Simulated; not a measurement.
Data:

BaO:
Space group Fm-3m (No. 225); a = b = c = 5.5440 Å, α = β = γ = 90.00°

```json
[
 {"atom": "Ba", "site": "4a", "symmetry": "m-3m", "x": "0.0000", "y": "0.0000", "z": "0.0000"},
 {"atom": "O", "site": "4b", "symmetry": "m-3m", "x": "0.5000", "y": "0.5000", "z": "0.5000"}
]
```
(The calculation used a cell of 2 atoms; values per cell refer to that cell.)

This is the r²SCAN-relaxed structure.

Question: All from DFT-r²SCAN with PAW potentials, unless another level is named. Estimate the hole effective mass with spin–orbit coupling.

Answer: 0.45, 2.4, 2.4 mₑ (principal values).

Question: Predict the formation energy from the elements (no fitted shifts).

Answer: -2.74 eV/atom.

Question: Predict the electron effective mass.

Answer: 0.39, 0.39, 1.2 mₑ (principal values).

Question: And the valence-band maximum?

Answer: at X.

Question: Next, the weight of the conduction-edge state by species (Voronoi cells)?

Answer: Ba 64 %, O 36 %.

The r²SCAN relaxation kept the symmetry of its start; phonons on a q-mesh show no instability. The references are the lowest solids computed at this level, not always the standard phases (solids in place of the gases). Scalar-relativistic: spin–orbit coupling is off unless named, which matters more the heavier the elements.

Potentials: the later of the program's two PAW sets.

Edges and masses are those of Kohn–Sham bands, whose gap is no quasiparticle gap.
